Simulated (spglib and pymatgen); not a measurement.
**ZnS in R3m**

Space group R3m, hexagonal axes (No. 160); a = 3.8740 Å, b = 3.8740 Å, c = 168.9813 Å, α = 90.00°, β = 90.00°, γ = 120.00°

| atom | site | symmetry | x | y | z |
|---|---|---|---|---|---|
| Zn | 3a | 3m | 0.0000 | 0.0000 | 0.0000 |
| Zn | 3a | 3m | 0.0000 | 0.0000 | 0.0555 |
| Zn | 3a | 3m | 0.0000 | 0.0000 | 0.1111 |
| Zn | 3a | 3m | 0.0000 | 0.0000 | 0.1666 |
| Zn | 3a | 3m | 0.0000 | 0.0000 | 0.2222 |
| Zn | 3a | 3m | 0.0000 | 0.0000 | 0.2777 |
| Zn | 3a | 3m | 0.0000 | 0.0000 | 0.3518 |
| Zn | 3a | 3m | 0.0000 | 0.0000 | 0.4074 |
| Zn | 3a | 3m | 0.0000 | 0.0000 | 0.4629 |
| Zn | 3a | 3m | 0.0000 | 0.0000 | 0.5370 |
| Zn | 3a | 3m | 0.0000 | 0.0000 | 0.5925 |
| Zn | 3a | 3m | 0.0000 | 0.0000 | 0.6481 |
| Zn | 3a | 3m | 0.0000 | 0.0000 | 0.7037 |
| Zn | 3a | 3m | 0.0000 | 0.0000 | 0.7593 |
| Zn | 3a | 3m | 0.0000 | 0.0000 | 0.8148 |
| Zn | 3a | 3m | 0.0000 | 0.0000 | 0.8519 |
| Zn | 3a | 3m | 0.0000 | 0.0000 | 0.9074 |
| Zn | 3a | 3m | 0.0000 | 0.0000 | 0.9630 |
| S | 3a | 3m | 0.0000 | 0.0000 | 0.0138 |
| S | 3a | 3m | 0.0000 | 0.0000 | 0.0694 |
| S | 3a | 3m | 0.0000 | 0.0000 | 0.1249 |
| S | 3a | 3m | 0.0000 | 0.0000 | 0.1805 |
| S | 3a | 3m | 0.0000 | 0.0000 | 0.2361 |
| S | 3a | 3m | 0.0000 | 0.0000 | 0.2916 |
| S | 3a | 3m | 0.0000 | 0.0000 | 0.3657 |
| S | 3a | 3m | 0.0000 | 0.0000 | 0.4212 |
| S | 3a | 3m | 0.0000 | 0.0000 | 0.4768 |
| S | 3a | 3m | 0.0000 | 0.0000 | 0.5508 |
| S | 3a | 3m | 0.0000 | 0.0000 | 0.6064 |
| S | 3a | 3m | 0.0000 | 0.0000 | 0.6620 |
| S | 3a | 3m | 0.0000 | 0.0000 | 0.7176 |
| S | 3a | 3m | 0.0000 | 0.0000 | 0.7731 |
| S | 3a | 3m | 0.0000 | 0.0000 | 0.8287 |
| S | 3a | 3m | 0.0000 | 0.0000 | 0.8657 |
| S | 3a | 3m | 0.0000 | 0.0000 | 0.9213 |
| S | 3a | 3m | 0.0000 | 0.0000 | 0.9768 |

### Question
Describe the stacking of atomic layers parallel to (100) and the surface mesh of an ideal cut.

### Answer
Surface mesh 3.874 Å × 168.981 Å, angle 90.0°, area 654.63 Å². The stacking repeats (up to a lateral shift) every 1.118 Å. Layers (atoms within 0.1 Å grouped), per mesh:

| layer | height (Å) | atoms | gap to next (Å) |
|---|---|---|---|
| 1 | 0.00 | S18 Zn18 | 1.12 |

Coordinates from mp-1201781 of the Materials Project (computed, not measured). (spglib and pymatgen; tolerance 0.01 Å.)
